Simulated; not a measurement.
**Is this Bi4Se3 stable against decomposition?**

Computed with an electronic-structure code, DFT PBE, scalar-relativistic, plane waves, PAW. Settings: cutoff 420 eV, Γ-centred meshes spaced at most about 0.3 Å⁻¹, and about 0.25 Å⁻¹ or finer for metals (2π included), Gaussian smearing. No spin polarisation.

Formation energies are uncorrected and refer to the elements' standard structures at the same level.

These are static total energies at zero pressure. No dispersion correction is applied, so the spacing and binding between layers, chains or molecules are poorly described (Bi2Se3 R-3m). Spin–orbit coupling, which can matter for Bi, is left out. The reference form of Se is held partly by dispersion forces, which this level lacks.

The competitors are the elements and 7 reference phases of this chemical system (from databases or known types: Bi2Se, Bi2Se3, Bi3Se4, Bi4Se3, Bi8Se9, BiSe, BiSe2), relaxed at the same level; other known phases may be missing.

The candidate was reached from: random cell.

```
Bi Se
1.0
     6.12494    0.00000    0.00000
     0.00000    6.12494    0.00000
     0.00000    0.00000    6.12494
Bi Se
4 3
Direct
  0.50000 0.00000 0.00000
  0.00000 0.50000 0.00000
  0.00000 0.00000 0.50000
  0.00000 0.00000 0.00000
  0.00000 0.50000 0.50000
  0.50000 0.00000 0.50000
  0.50000 0.50000 0.00000
```

The lowest competing mixture at this composition:

| phase | space group | source | share of atoms | ΔE_f (eV/atom) |
| --- | --- | --- | --- | --- |
| Bi | - | element | 0.2857 | 0.000 |
| Bi2Se3 | R-3m (No. 166) | Materials Project | 0.7143 | -0.392 |

Q: What are the hull's energy here, the candidate's formation energy and its margin?

A: The hull lies at -0.280 eV/atom, the weighted sum of the last column. The candidate has -0.020 eV/atom, which is 0.26 eV/atom above it. The candidate matches no cell in the subsets of the Crystallography Open Database and the Materials Project at hand. A phase this far over the hull is unlikely to be made. The Crystallography Open Database lists this formula in another space group (No. 166).
